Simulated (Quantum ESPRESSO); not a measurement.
# Quadrupole interaction in GaF$_{3}$

```xyz
8
Lattice="2.4530 1.4162 4.3913 -2.4530 1.4162 4.3913 0.0000 -2.8325 4.3913" Properties=species:S:1:pos:R:3 pbc="T T T"
Ga     0.0000     0.0000     6.5869
Ga     0.0000     0.0000     0.0000
F     -0.9170    -1.2441     7.6848
F      0.9170     1.2441     5.4891
F      1.5360    -0.1721     7.6848
F     -1.5360     0.1721     5.4891
F     -0.6189     1.4162     7.6848
F      0.6189    -1.4162     5.4891
```
Geometry: a computed entry of the Materials Project; it was not checked against measured cells. It is GaF3 in R-3c; whether this form has been observed was not checked. Stability against distortions was not tested. Forces on the atoms reach 0.18 eV/Å at this level.

Principal values are ordered |Vxx| ≤ |Vyy| ≤ |Vzz|, η = (Vxx − Vyy)/Vzz, and C_Q = eQVzz/h is given by its size. Cores are frozen. Against all-electron runs on small test molecules, this scheme's |Vzz| missed by −8 % on Ga, −6 to +4 % (−29 % in KF) on F. Static lattice: thermal averaging is not included.

Quadrupole moments taken as inputs (sizes, barn, from the tables of PySCF and pymatgen): ⁶⁹Ga 0.171.

### Question
What do the calculations give at each independent site (field gradients by PBE PAW (JTH datasets; density from pw.x of a modified build of Quantum ESPRESSO, gradients reconstructed from it by a script), 22.5 Ha, k-mesh 6×6×6 through Γ)?

### Answer
```csv
site,site symmetry,Vzz (10²¹ V/m²),η_Q,∣C_Q∣ (MHz)
"Ga (atoms 1, 2)",-3,-0.52,0.00,2.14 (⁶⁹Ga)
"F (atoms 3, 4, 5, 6, 7, 8)",2,15.10,0.27,–
```
